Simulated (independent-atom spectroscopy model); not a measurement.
# X-ray reflectivity of Zr / SrTiO₃ / Si

Simulated: specular X-ray reflectivity by Parratt recursion with Névot-Croce roughness and Henke factors; no beam divergence or background; θ is the grazing angle of incidence, not 2θ. Photon energy 6930.3 eV; layers from the top.

```
 layer  density (g/cm³)  thickness (nm)  roughness of its top (nm)
    Zr             6.42            48.8                       0.27
SrTiO₃             4.96            20.5                       0.61
    Si             2.33       substrate                       0.95
```

(θ (°), log₁₀ R): (0.070, -0.01), (0.090, -0.01), (0.110, -0.02), (0.130, -0.02), (0.150, -0.03), (0.170, -0.03), (0.190, -0.03), (0.210, -0.04), (0.230, -0.05), (0.250, -0.05), (0.270, -0.06), (0.290, -0.07), (0.310, -0.08), (0.330, -0.09), (0.350, -0.11), (0.370, -0.15), (0.390, -0.24), (0.410, -0.47), (0.430, -0.64), (0.450, -0.96), (0.470, -0.94), (0.490, -1.19), (0.510, -1.27), (0.530, -1.41), (0.550, -1.39), (0.570, -1.54), (0.590, -1.83), (0.610, -1.59), (0.630, -1.69), (0.650, -2.07), (0.670, -1.91), (0.690, -1.92), (0.710, -2.10), (0.730, -2.08), (0.750, -2.21), (0.770, -2.36), (0.790, -2.15), (0.810, -2.20), (0.830, -2.60), (0.850, -2.51), (0.870, -2.32), (0.890, -2.48), (0.910, -2.69), (0.930, -2.61), (0.950, -2.67), (0.970, -2.74), (0.990, -2.63), (1.010, -2.72), (1.030, -3.04), (1.050, -2.89), (1.070, -2.71), (1.090, -2.87), (1.110, -3.15), (1.130, -3.03), (1.150, -2.97), (1.170, -3.07), (1.190, -3.08), (1.210, -3.11), (1.230, -3.28), (1.250, -3.28)

The reflectivity stays below one half from 0.41° on. Away from its ends the grid shows 9 minima deeper than 0.02 in log₁₀ R, and log₁₀ R is -3.3 at 1.25°. Above the critical angle this step would barely resolve the fastest fringes.
